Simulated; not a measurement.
RbAg3S2:
Space group C2/m (No. 12); a = 16.0688 Å, b = 4.2983 Å, c = 8.8606 Å, α = γ = 90.00°, β = 114.36°

```tsv
atom	site	symmetry	x	y	z
Rb	4i	m	0.1330	0.0000	0.0413
Ag	4i	m	0.4025	0.0000	0.3494
Ag	4i	m	0.3111	0.0000	0.5868
Ag	4i	m	0.0604	0.0000	0.4053
S	4i	m	0.1967	0.0000	0.7040
S	4i	m	0.0194	0.5000	0.2269
```
(The calculation used a cell of 12 atoms; values per cell refer to that cell.)

Relaxed at zero pressure with the unnamed program at the r²SCAN level (PAW).

Question: The volume is raised by 3 % and shape and atoms relax at that volume. What pressure results, and how do the axes share the change?

Answer: -1.0 GPa; a 0.7 %, b 0.7 %, c 1.5 %; the energy rises by 2 meV/atom.

Question: The gap sampled on the k-mesh is 0.59 eV before. And after?

Answer: 0.58 eV.

Question: Give the new structure.

Answer: 
Space group C2/m (No. 12); a = 16.185 Å, b = 4.329 Å, c = 8.996 Å, α = γ = 90.00°, β = 114.36°

```json
[
 {"atom": "Rb", "site": "4i", "symmetry": "m", "x": "0.1322", "y": "0.0000", "z": "0.0407"},
 {"atom": "Ag", "site": "4i", "symmetry": "m", "x": "0.4024", "y": "0.0000", "z": "0.3512"},
 {"atom": "Ag", "site": "4i", "symmetry": "m", "x": "0.3112", "y": "0.0000", "z": "0.5886"},
 {"atom": "Ag", "site": "4i", "symmetry": "m", "x": "0.0612", "y": "0.0000", "z": "0.4064"},
 {"atom": "S", "site": "4i", "symmetry": "m", "x": "0.1959", "y": "0.0000", "z": "0.7008"},
 {"atom": "S", "site": "4i", "symmetry": "m", "x": "0.0195", "y": "0.5000", "z": "0.2314"}
]
```

The phase is kept; no other phase was compared at this pressure.

The first step of the workflow began from a Materials Project structure, measured or hypothetical; the Crystallography Open Database copy checked does not list it. Whether it is the stable phase at ambient conditions was not checked. The r²SCAN relaxation kept the symmetry of its start; its stability against distortions is not shown here. The run is not spin-polarised. Scalar-relativistic: spin–orbit coupling is off unless named, which matters more the heavier the elements.

Potentials: the later of the program's two PAW sets.
